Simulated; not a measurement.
# How far is this TePb3Se2 from the hull?

Level of theory: DFT PBE, scalar-relativistic, plane waves, PAW. Settings: cutoff 420 eV, Γ-centred meshes spaced at most about 0.3 Å⁻¹ (2π included), Gaussian smearing. No spin polarisation.

Formation energies are uncorrected and refer to the elements' standard structures at the same level.

Temperature and zero-point effects are left out. Spin–orbit coupling, which can matter for Pb and Te, is left out. The reference forms of Se and Te are held partly by dispersion forces, which this level lacks.

The competitors are the elements and 6 reference phases of this chemical system (from databases or known types: PbSe, Te3Se, TePb, TePb2Se, TeSe, TeSe2), relaxed at the same level; other known phases may be missing.

The candidate was reached from: Te and Se ordered on rock salt sites.

```cif
data_structure
_symmetry_space_group_name_H-M 'P 1'
_symmetry_Int_Tables_number 1
_cell_length_a 4.4779
_cell_length_b 4.4779
_cell_length_c 10.9714
_cell_angle_alpha 90.000
_cell_angle_beta 90.000
_cell_angle_gamma 120.000
_cell_volume 190.52
loop_
_atom_site_label
_atom_site_type_symbol
_atom_site_fract_x
_atom_site_fract_y
_atom_site_fract_z
_atom_site_occupancy
Te1 Te 0.00000 0.00000 0.50000 1
Pb1 Pb 0.33333 0.66667 0.68082 1
Pb2 Pb 0.66667 0.33333 0.31918 1
Pb3 Pb 0.00000 0.00000 0.00000 1
Se1 Se 0.33333 0.66667 0.16027 1
Se2 Se 0.66667 0.33333 0.83973 1
```

Question: Into what would it decompose?

Answer: Its formation energy is -0.506 eV/atom. The lowest competing mixture at this composition is this:

```tsv
phase	space group	source	share of atoms	ΔE_f (eV/atom)
PbSe	Fm-3m (No. 225)	Materials Project	0.6667	-0.565
TePb	Fm-3m (No. 225)	textbook type	0.3333	-0.408
```

The mixture lies at -0.513 eV/atom, and the candidate lies 7 meV/atom above it. The candidate matches no cell in the subsets of the Crystallography Open Database and the Materials Project at hand. That margin is within the range where metastable phases are often made. Whether it is a true minimum wasn't tested by phonons.
